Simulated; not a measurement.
The relaxed structure here is a generated cell of Nb: the first start was made by placing the elements on the sites of a structure type, and the end was not matched to a known phase here, so it may be hypothetical. Known forms of Nb include space group No. 229.

A relaxed structure of Nb. Space group R-3m (No. 166). Computed with PBEsol (plane waves to 420 eV, PAW, scalar-relativistic).

```xyz
12
Lattice="2.7542 1.5901 9.5297 -2.7542 1.5901 9.5297 0.0000 -3.1803 9.5297" Properties=species:S:1:pos:R:3 pbc="T T T"
Nb    -1.3657     0.7885     6.1005
Nb     0.0000    -1.5770     6.1005
Nb     1.3657     0.7885     6.1005
Nb     1.3657    -0.7885    22.4886
Nb     0.0000     1.5770    22.4886
Nb    -1.3657    -0.7885    22.4886
Nb    -1.3598     0.7851    10.6890
Nb     0.0000    -1.5702    10.6890
Nb     1.3598     0.7851    10.6890
Nb     1.3598    -0.7851    17.9001
Nb     0.0000     1.5702    17.9001
Nb    -1.3598    -0.7851    17.9001
```

| Property | Value |
|---|---|
| Volume per atom | 20.87 Å³ |
| Band gap | zero (metallic) |
| Density of states at the Fermi level | about 1.1 states/eV/atom (0.05 eV Fermi–Dirac broadening, 8×8×8 k-mesh) |
| Shortest distances | Nb–Nb 2.67 Å |
| k-mesh | 8×8×8 |

Band energies at high-symmetry points (eV from the Fermi level; labels of this space group; no spin-orbit coupling), from −5 eV up to 1.3 eV:

```json
[
 {"point": "Γ", "energies": "-4.58 -4.35 -3.83 -3.78 -3.71 -3.15 -2.75 -2.75 -2.69 -2.69 -2.63 -2.63 -2.61 -2.47 -2.44 -1.91 -1.91 -1.51 -1.51 -1.51 -1.51 -1.41 -0.95 -0.86 -0.75 -0.75 -0.51 -0.51 0.29 0.29 0.40"},
 {"point": "T", "energies": "-4.27 -3.89 -3.85 -3.45 -3.23 -3.17 -2.93 -2.50 -2.50 -2.44 -2.44 -2.37 -2.37 -2.31 -2.27 -2.27 -2.10 -2.10 -1.83 -1.83 -1.14 -1.09 -1.09 -0.38 0.05 0.05 0.69 0.76 0.78 1.19 1.21 1.21"},
 {"point": "H2", "energies": "-3.23 -3.15 -2.94 -2.89 -2.83 -2.78 -2.75 -2.25 -2.21 -2.17 -1.92 -1.83 -1.79 -1.72 -1.52 -1.51 -1.41 -1.34 -1.34 -1.13 -1.07 -1.03 -1.02 -0.97 -0.82 -0.74 -0.73 -0.55 -0.43 -0.40 -0.20 -0.14 -0.06 0.14 0.31 0.57 0.62 0.78 0.81 1.07 1.33"},
 {"point": "H0", "energies": "-3.23 -3.15 -2.94 -2.89 -2.83 -2.78 -2.75 -2.25 -2.21 -2.17 -1.92 -1.83 -1.79 -1.72 -1.52 -1.51 -1.41 -1.34 -1.34 -1.13 -1.07 -1.03 -1.02 -0.97 -0.82 -0.74 -0.73 -0.55 -0.43 -0.40 -0.20 -0.14 -0.06 0.14 0.31 0.57 0.62 0.78 0.81 1.07 1.33"},
 {"point": "L", "energies": "-3.91 -3.43 -3.39 -3.27 -3.01 -2.74 -2.50 -2.50 -2.18 -2.12 -2.07 -1.94 -1.76 -1.73 -1.64 -1.63 -1.56 -1.36 -1.31 -1.14 -1.02 -0.95 -0.90 -0.73 -0.67 -0.57 -0.43 -0.41 -0.34 -0.23 -0.19 0.04 0.20 0.39 0.51 0.71 0.72 1.10 1.21 1.26"},
 {"point": "S0", "energies": "-3.24 -3.09 -2.90 -2.85 -2.83 -2.83 -2.76 -2.24 -2.20 -2.18 -1.86 -1.82 -1.80 -1.79 -1.55 -1.53 -1.34 -1.31 -1.29 -1.11 -1.11 -1.03 -0.98 -0.96 -0.90 -0.78 -0.68 -0.56 -0.50 -0.32 -0.25 -0.18 -0.07 0.15 0.23 0.53 0.63 0.80 0.95 1.01 1.27 1.28"},
 {"point": "S2", "energies": "-3.24 -3.09 -2.90 -2.85 -2.83 -2.83 -2.76 -2.24 -2.20 -2.18 -1.86 -1.82 -1.80 -1.79 -1.55 -1.53 -1.34 -1.31 -1.29 -1.11 -1.11 -1.03 -0.98 -0.96 -0.90 -0.78 -0.68 -0.56 -0.50 -0.32 -0.25 -0.18 -0.07 0.15 0.23 0.53 0.63 0.80 0.95 1.01 1.27 1.28"},
 {"point": "F", "energies": "-3.70 -3.70 -3.29 -3.24 -3.05 -2.71 -2.62 -2.32 -2.30 -2.13 -2.08 -1.93 -1.74 -1.73 -1.70 -1.56 -1.54 -1.38 -1.23 -1.22 -1.18 -0.96 -0.85 -0.80 -0.59 -0.49 -0.46 -0.42 -0.37 -0.07 -0.07 -0.03 0.11 0.38 0.46 0.50 0.61 1.00 1.19"}
]
```

No spin polarisation in the result.

The run could not lose the symmetry of its start: the end is stationary, and may be a saddle point rather than a minimum.
